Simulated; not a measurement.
# BaPtSb-type AcOsGe

Computed with an electronic-structure code (plane waves, PAW, 600 eV cutoff): PBEsol, scalar-relativistic, no spin polarisation, Γ-centred 8×8×8 mesh, 0.05 eV Gaussian smearing. The datasets are the program's generated set soft_2.

```
CELL_PARAMETERS angstrom
4.25864 0.00000 0.00000
-2.12932 3.68809 0.00000
0.00000 0.00000 4.48221
ATOMIC_POSITIONS crystal
Ac 0.00000 0.00000 0.00000
Os 0.66667 0.33333 0.50000
Ge 0.33333 0.66667 0.50000
```

The structure was built from a prototype; whether the compound forms in it isn't claimed.

The cell has space group P-6m2 (read at 0.01 Å). In it the stress is -0.09, -0.09, 0.06, 0.00, 0.00, 0.00 GPa, so the shape isn't fully relaxed, and the largest force component 0.000 eV/Å. Each change below starts from this cell, without further relaxation. Stress is in GPa, positive in compression, in the order xx, yy, zz, yz, xz, xy; energies are counted from the cell above and are free energies with the smearing's entropy, which match forces and stress in a metal.

What happens when atom 1 (Ac) is moved by 0.20 Å along z?

The energy changes by 78.1 meV per cell, and the force on it along the shift is -0.822 eV/Å (−F/u = 4.11 eV/Å²). Stress: 0.89, 0.89, 1.04, 0.00, 0.00, 0.00.
| atom | Fx (eV/Å) | Fy | Fz |
| --- | --- | --- | --- |
| Ac1 | 0.000 | 0.000 | -0.822 |
| Os2 | 0.000 | 0.000 | 0.069 |
| Ge3 | 0.000 | 0.000 | 0.753 |
In a harmonic crystal the energy would rise by −½F·u = ½ × 4.11 × 0.20² eV = 82.2 meV, close to the run's value; the rest is anharmonic or numerical.

What stress follows from an engineering strain of 2 % in xx, atoms carried along?

-3.96, -1.91, -1.32, 0.00, 0.00, 0.00 GPa; the energy changes by 18.5 meV per cell.
| atom | Fx (eV/Å) | Fy | Fz |
| --- | --- | --- | --- |
| Ac1 | 0.000 | -0.051 | 0.000 |
| Os2 | 0.000 | 0.173 | 0.000 |
| Ge3 | 0.000 | -0.122 | 0.000 |
The change of the stress over the strain gives a clamped-atom stiffness of about 194 GPa for this component, a secant value that lies under the elastic constant in tension and over it in compression, by several per cent for each per cent of strain.
In a harmonic crystal the energy would rise by V(½Cε² − σ₀ε), with σ₀ the stress of the unstrained cell, = 17.8 meV, close to the run's value; the rest has the sign of the anharmonic part, which a secant stiffness overstates.

Scalar-relativistic only: spin–orbit splittings of the heavy atoms' levels are missing. The cell is a metal with an odd number of electrons, and spin polarisation wasn't tried.

Run times: 3 timed runs behind this (PBEsol single point; inputs of 3 atoms) took 11 to 38 s of wall time each, on 4 threads of Arm Neoverse V1. Launch command: `dft run input.yaml --threads 4 --pin off --max-ram 4096MiB --backend cpu --events-out ev --progress --plain --runs-dir out`. The hosts were shared, so the times are rough. The program was a development build.
